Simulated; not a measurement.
The relaxed structure here is a generated cell of Hf: the first start was made by a random draw of sites in a space group, and the end was not matched to a known phase here, so it may be hypothetical. Known forms of Hf include space group No. 194.

The end point of a relaxation of Hf. Space group I4/mmm (No. 139), AFLOW prototype A_tI2_139_a (A_a). Method: r2SCAN (plane waves to 500 eV, PAW, scalar-relativistic).

```cif
data_Hf
_chemical_formula_sum 'Hf1'
_space_group_name_H-M_alt 'P 1'
_space_group_IT_number 1
_cell_length_a 3.07978
_cell_length_b 3.07978
_cell_length_c 3.07978
_cell_angle_alpha 105.698
_cell_angle_beta 105.698
_cell_angle_gamma 117.314
loop_
_space_group_symop_operation_xyz
  'x, y, z'
loop_
_atom_site_label
_atom_site_type_symbol
_atom_site_fract_x
_atom_site_fract_y
_atom_site_fract_z
_atom_site_occupancy
Hf1 Hf 0.00000 0.00000 0.00000 1
```

For Hf, the volume per atom is 22.17 Å³ and the band gap is no gap (metallic). The density of states at the Fermi level is about 1.4 states/eV/atom (0.05 eV Fermi–Dirac broadening, 19×19×19 k-mesh), the shortest distances comes out as Hf–Hf 3.08 Å and the k-mesh is 19×19×19.

Band energies at high-symmetry points (eV from the Fermi level; labels of this space group; no spin-orbit coupling), from −5 eV up to 2.8 eV:

```
point           energies
-----  -----------------
Γ         0.59 2.54 2.54
X        -3.75 0.28 0.98
M            -2.96 -2.65
Z            -2.73 -2.29
Z0           -2.73 -2.29
P      -1.03 -1.03 -0.22
N       -3.47 -1.01 1.33
```

No spin polarisation in the result.

The run could not lower the symmetry of its start; a shaken copy of this end point relaxes with r2SCAN to P6₃/mmc (No. 194), 0.18 eV/atom lower.
